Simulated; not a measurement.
**Does relaxation matter for the field gradients of SnO2 with Zr replacing Sn?**

Start: a supercell of SnO2 (rutile type, P4_2/mnm) built from a measured structure from the Crystallography Open Database (COD), with all atoms left at the host's positions.

```cif
data_ZrSn7O16
_symmetry_space_group_name_H-M 'Fmmm'
_symmetry_Int_Tables_number 69
_cell_length_a 6.3730
_cell_length_b 13.4011
_cell_length_c 13.4011
_cell_angle_alpha 90.000
_cell_angle_beta 90.000
_cell_angle_gamma 90.000
loop_
_atom_site_label
_atom_site_type_symbol
_atom_site_symmetry_multiplicity
_atom_site_Wyckoff_symbol
_atom_site_fract_x
_atom_site_fract_y
_atom_site_fract_z
Zr Zr 4 a 0.0000 0.0000 0.0000
Sn2 Sn 4 b 0.5000 0.0000 0.0000
Sn3 Sn 8 c 0.0000 0.7500 0.7500
Sn5 Sn 8 d 0.7500 0.0000 0.7500
Sn7 Sn 8 e 0.7500 0.2500 0.0000
O9 O 8 i 0.0000 0.0000 0.8465
O10 O 8 i 0.5000 0.0000 0.8465
O11 O 16 m 0.0000 0.7500 0.5965
O13 O 16 k 0.7500 0.8465 0.7500
O15 O 16 o 0.7500 0.0964 0.0000
```

One atom of each set is listed; the run and its k-mesh use a cell of 24 atoms with edges of 7.42, 7.42, 7.42 Å.

Method: Kohn–Sham DFT, PBE, plane waves and PAW, scalar-relativistic, 420 eV cutoff, Γ-centred 4×4×4 k-points, Fermi–Dirac smearing 0.01 eV.

The largest force at the start is 0.71 eV/Å. Relaxing the ions at fixed cell moves them by 0.032 Å at most (atom 11, O) and 0.019 Å rms. End positions:

Zr (0.0000, 0.0000, 0.0000)
Sn2 (0.5000, 0.0000, 0.0000)
Sn3 (0.0000, 0.7500, 0.7500)
Sn5 (0.7500, 0.0000, 0.7500)
Sn7 (0.7500, 0.2500, 0.0000)
O9 (0.0000, 0.0000, 0.8459)
O10 (0.5000, 0.0000, 0.8482)
O11 (0.0000, 0.7479, 0.5976)
O13 (0.7500, 0.8474, 0.7500)
O15 (0.7481, 0.0981, 0.0000)

| site | moved (Å) | first shell before | first shell after | V_zz before (10²¹ V/m²) | η before |
| --- | --- | --- | --- | --- | --- |
| Zr | 0.000 | 6 O at 2.05–2.06 Å | 6 O at 2.06–2.07 Å | 8.66 | 0.74 |
| Sn2 | 0.000 | 6 O at 2.05–2.06 Å | 6 O at 2.03–2.06 Å | -3.46 | 0.88 |
| Sn3 | 0.000 | 6 O at 2.05–2.06 Å | 6 O at 2.04–2.06 Å | -5.50 | 0.96 |
| Sn5 | 0.000 | 6 O at 2.05–2.06 Å | 6 O at 2.04–2.07 Å | -6.25 | 0.86 |
| Sn7 | 0.000 | 6 O at 2.05–2.06 Å | 6 O at 2.04–2.06 Å | -5.66 | 1.00 |
| O9 | 0.007 | 2 Sn at 2.05 Å, 1 Zr at 2.06 Å | 2 Sn at 2.05 Å, 1 Zr at 2.06 Å | -7.19 | 0.79 |
| O10 | 0.023 | 3 Sn at 2.05–2.06 Å | 3 Sn at 2.03–2.07 Å | -10.47 | 0.07 |
| O11 | 0.032 | 3 Sn at 2.05–2.06 Å | 3 Sn at 2.04–2.06 Å | -10.50 | 0.11 |
| O13 | 0.013 | 3 Sn at 2.05–2.06 Å | 3 Sn at 2.04–2.06 Å | -10.45 | 0.10 |
| O15 | 0.025 | 1 Zr at 2.05 Å, 2 Sn at 2.05–2.06 Å | 2 Sn at 2.04–2.06 Å, 1 Zr at 2.07 Å | 7.29 | 0.76 |

**Question.** How do the gradients change?

**Answer.** 

| site | V_zz after | η after | change of V_zz |
| --- | --- | --- | --- |
| Zr | 8.39 | 0.38 | -0.27 |
| Sn2 | 3.89 | 0.29 | – |
| Sn3 | 5.91 | 0.35 | – |
| Sn5 | 6.48 | 0.60 | – |
| Sn7 | 6.34 | 0.23 | – |
| O9 | -7.28 | 0.74 | -0.09 |
| O10 | -10.50 | 0.12 | -0.03 |
| O11 | -10.57 | 0.16 | -0.07 |
| O13 | -10.54 | 0.16 | -0.09 |
| O15 | 7.40 | 0.79 | +0.11 |

The largest change of V_zz along a kept axis is on Zr, from 8.66 to 8.39. The whole tensor moves most on Sn2, by 2.71 along its most changed direction. In per cent, |V_zz| changes by -3 on Zr, 0 to +2 on O (all sites that start above 0.5, bar those whose gradient vanishes or changes sign or whose main axis turns by over 40°). Where |V_zz| stays above 0.1 and the axes keep their order, η moves most on Zr, from 0.74 to 0.38. On Sn5, Sn7, Sn3, Sn2 the largest principal value lies along another axis in the second run, so the two V_zz can't be compared directly.

The defect repeats with the cell of 24 atoms, so it feels its images: sites between two images don't show the values beside a lone defect, and zeros or small values of η there can come from the images' arrangement. O and Sn carry a gradient in the pure host already, so the values there aren't the defect's effect alone. Without spin–orbit coupling (the program notes it for Sn and Zr) the gradients can shift by some per cent, and by up to a factor of two, as the program warns.
Before: The cell keeps the host's lattice, where the PBE pressure is 13 GPa. The neighbours have not yet relaxed around the defect (largest force 0.71 eV/Å), so a real crystal will differ.
After: The relaxation keeps the site symmetry mmm of the start, so the impurity can't leave its site; a start off the site could end lower. The cell keeps the host's lattice, where the PBE pressure is 12 GPa.

Cost: of two timed runs behind this (inputs of 24 atoms), the shorter needed 53 s of wall time and the longer 1.8 min, on one thread of Arm Neoverse V2. Launch command: `dft run input.yaml --threads 1 --pin off --max-ram 3072MiB --backend cpu --events-out ev --progress --plain --runs-dir out`. The machines were shared with other jobs. The program was a development build.
